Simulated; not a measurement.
Property card for Pd

Pd:
```
Pd
1.0
    2.74937     0.00000     0.00000
   -1.37469     2.38103     0.00000
    0.00000     0.00000     4.59298
Pd
2
Direct
  0.66667   0.33333   0.75000
  0.33333   0.66667   0.25000
```
The run started spin-polarised and ended ferromagnetic.

Space group P6_3/mmc (No. 194), hcp (Mg type); conventional cell a = b = 2.749 Å, c = 4.593 Å, α = β = 90.00°, γ = 120.00°.

Method: r²SCAN in a plane-wave PAW code. The cell and atoms are relaxed at this level. Other levels are named where they apply.

**Cell and energy**

```yaml
volume_per_atom: 15.03 Å³
density: 11.75 g/cm³
```

**Electronic structure**

```yaml
electronic_character: metallic (no gap)
Density of states at the Fermi level: 1.4 states/eV per atom (mean over ±0.08 eV)
```

**Magnetism**

```yaml
magnetic_order: ferromagnetic
net_moment: 0.44 μB per atom
```

**Mechanics**

```yaml
Bulk modulus (Birch–Murnaghan fit): 181 GPa
Pressure derivative B′: 5.6
Elastic constants (relaxed ions, GPa): C11 = 265, C12 = 152, C13 = 129, C33 = 271, C44 = 32.2
mechanical_stability: stable (all eigenvalues of C positive)
hill_bulk_and_shear_moduli: 180 and 47.5 GPa
Young's modulus: 131 GPa
Poisson's ratio: 0.38
debye_temperature_from_the_elastic_constants: 274 K
```

The first step of the workflow began from a Materials Project structure, measured or hypothetical; the Crystallography Open Database copy checked does not list it. It is not the phase usual at ambient conditions (space group No. 225). Symmetry was held in the r²SCAN relaxation; its stability against distortions is not shown here. Spin order of the final state: ferromagnetic, the only order run, not a proven ground state. Other orbital occupations within this spin state were not tried. As this level gives no gap, shear constants depend on the k-mesh and smearing (Fermi–Dirac, 0.1 eV here). Axis ratios of metals converge slowly with the k-mesh, so a and c are less sure than the volume. On the denser mesh and wider smearing of the elastic run this cell carries a stress of 0.4 GPa. Spin–orbit coupling is left out wherever it is not named.

Potentials: the later of the program's two PAW sets.
